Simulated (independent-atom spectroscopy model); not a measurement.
## X-ray reflectivity of BN / Co / CuO / C / SiC

Calculated: specular X-ray reflectivity by Parratt recursion with Névot-Croce roughness and Henke factors; no beam divergence or background; θ is the grazing angle of incidence, not 2θ. Photon energy 8047.8 eV; layers from the top.

```
layer  density (g/cm³)  thickness (nm)  roughness of its top (nm)
   BN             1.98            18.8                        0.9
   Co             8.75            15.2                       0.35
  CuO             5.99            2.69                       0.67
    C              1.9            3.02                       0.26
  SiC             3.21       substrate                       0.72
```

(θ (°), log₁₀ R): (0.070, 0.00), (0.090, 0.00), (0.110, 0.00), (0.130, 0.00), (0.150, 0.00), (0.170, -0.01), (0.190, -0.01), (0.210, -0.02), (0.230, -0.04), (0.250, -0.09), (0.270, -0.16), (0.290, -0.18), (0.310, -0.17), (0.330, -0.17), (0.350, -0.22), (0.370, -0.30), (0.390, -0.45), (0.410, -0.68), (0.430, -0.94), (0.450, -1.24), (0.470, -1.50), (0.490, -1.48), (0.510, -1.33), (0.530, -1.29), (0.550, -1.37), (0.570, -1.58), (0.590, -1.91), (0.610, -2.30), (0.630, -2.65), (0.650, -2.67), (0.670, -2.43), (0.690, -2.20), (0.710, -2.08), (0.730, -2.07), (0.750, -2.17), (0.770, -2.38), (0.790, -2.69), (0.810, -3.01), (0.830, -3.13), (0.850, -3.04)

The reflectivity stays below one half from 0.37° on. Away from its ends the grid shows 3 minima deeper than 0.02 in log₁₀ R, and log₁₀ R is -3.0 at 0.85°.
